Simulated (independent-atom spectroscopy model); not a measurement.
Neutron scattering length density of LuB₂C

Material: LuB₂C, density 8.595 g/cm³ (from a DFT-relaxed cell). Computed from tabulated neutron scattering lengths and cross sections; absorption goes as the wavelength, and magnetic scattering is left out. The compound holds a resonant absorber, so the scattering length and the 1/v rule are uncertain.

Input settings:

```yaml
task: "neutron"
elements: ["Lu", "B", "C"]
counts: [1, 2, 1]
density: 8.595   # g/cm^3
wavelength: 1.798   # A
hydrogen: "none present"
```

Wavelength 1.798 Å.

| Property | Result |
| --- | --- |
| Scattering length density | 6.07 × 10⁻⁶ Å⁻² |
| Absorption coefficient | 39.9 cm⁻¹ |
| Incoherent coefficient | 0.102 cm⁻¹ |
| N × coherent cross section (no crystal structure) | 0.475 cm⁻¹ |
| 1/e length, absorption and incoherent | 0.250 mm |
| X-ray scattering length density at Cu Kα (rₑNΣf₁, Henke) | 56.1 × 10⁻⁶ Å⁻² |
